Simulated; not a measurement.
An input:

Input:
```yaml
crystal:
  lattice:
    - [0.0, 2.7719486777, 2.7719486777]
    - [2.7719486777, 0.0, 2.7719486777]
    - [2.7719486777, 2.7719486777, 0.0]
  atoms:
    - { symbol: Ca, position: [0.0, 0.0, 0.0] }
kpoints:
  mp_grid: { grid: [13, 13, 13] }
hamiltonian:
  xc: r2scan
  dispersion: d4
  pseudopotentials: { paw: { folder: ./paw }, kind: paw }
scf:
  occupations: { method: gaussian, width: 0.1 }
relax:
  f_tol: 0.01
  max_steps: 60
  cell: { stress_tol: 0.004 }
output: { eigenvalues: true }
```

Q: How many symmetry operations and irreducible k-points will the run report?

A: 48 operations, 84 of 2197 k-points.

Q: With a cutoff of 500 eV, how many plane waves at Γ?

A: 1067.

It took around 18 core-seconds (rough) on shared server cores.

Space group Fm-3m (fcc (Cu type)). The cell was relaxed with r²SCAN+D4 under the symmetry of its start. The pairwise dispersion correction was not fitted to metals.

Potentials: the earlier of the program's two PAW sets. The files were generated under PBE; for other functionals the program regenerates the frozen cores, and for LDA and PBEsol the local potential too.

The program is a plane-wave DFT code.
